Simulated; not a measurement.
**How far is this CaHg from the hull?**

Level of theory: DFT PBE, scalar-relativistic, plane waves, PAW. All cells share a 420 eV cutoff and Γ-centred k meshes spaced at most about 0.3 Å⁻¹ (about 0.25 or finer for metals, 2π included). No spin polarisation.

The zero of energy is the elements' standard structures at the same level; no fitted shifts are applied. The references include crystalline Hg.

Temperature and zero-point effects are left out. Spin–orbit coupling, which can matter for Hg, is left out.

The competitors are the elements and 6 reference phases of this chemical system (from databases or known types: Ca2Hg, Ca3Hg2, Ca5Hg3, CaHg, CaHg2, CaHg3), relaxed at the same level; other known phases may be missing.

The candidate was reached from: SnSb type (Fm-3m).

```cif
data_structure
_symmetry_space_group_name_H-M 'P 1'
_symmetry_Int_Tables_number 1
_cell_length_a 4.4774
_cell_length_b 4.4774
_cell_length_c 4.4774
_cell_angle_alpha 60.000
_cell_angle_beta 60.000
_cell_angle_gamma 60.000
_cell_volume 63.47
loop_
_atom_site_label
_atom_site_type_symbol
_atom_site_fract_x
_atom_site_fract_y
_atom_site_fract_z
_atom_site_occupancy
Ca1 Ca 0.50000 0.50000 0.50000 1
Hg1 Hg 0.00000 0.00000 0.00000 1
```

Question: Is it stable, and against what?

Answer: Not the lowest form: another structure of the same formula lies lower. Its formation energy is -0.432 eV/atom. The lowest competing phase at this composition is this:

```json
{"phase": "CaHg", "space group": "Pm-3m (No. 221)", "source": "Materials Project", "share of atoms": "1.0000", "ΔE_f (eV/atom)": "-0.566"}
```

The candidate lies 134 meV/atom above this phase. The candidate matches no cell in the subsets of the Crystallography Open Database and the Materials Project at hand. It is metastable at best. Whether it is a true minimum wasn't tested by phonons. It has the rock salt type.
